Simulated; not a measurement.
Eu2PI in space group R-3m (No. 166; Eu on 6c, P on 3b, I on 3a), plane-wave PAW PBE, all energies at zero smearing, with the estimated change up to a 700 eV cutoff added, with one set of potentials and settings (totals compare only within such a set). Cell of 4 atoms (2 Eu, 1 P, 1 I): -25807.388 eV.

```csv
element,reference phase,E (eV/atom)
Eu,"Cmcm, 2 atoms in the cell, spin-polarised",-8766.4964
P,"Cmce, 4 atoms in the cell",-755.6743
I,"Cmce, 4 atoms in the cell",-7512.9095
```

Formation energy per atom, worked out: (-25807.388 − 2×(-8766.4964) − 1×(-755.6743) − 1×(-7512.9095))/4 = -1.453 eV/atom (-140 kJ per mol of atoms), at 0 K, without zero-point energy or fitted corrections.

The first step of the workflow began from a Materials Project structure, measured or hypothetical; the Crystallography Open Database files this formula in space group No. 166, but the cells were not matched. Its standing as an ambient phase is unchecked. The PBE relaxation kept the symmetry of its start; its stability against distortions is not shown here. Spin order of the final state: ferromagnetic, chosen from 2 collinear starts compared on coarse meshes (ties went to the first, and starts can fall back to one state), not a proven ground state. The 4f shell is in the valence, and the state reached may lie above the lowest one. No Hubbard U is applied. The references are the lowest solids computed at this level, not always the standard phases. Spin–orbit coupling is left out wherever it is not named.

Potentials: the later of the program's two PAW sets.
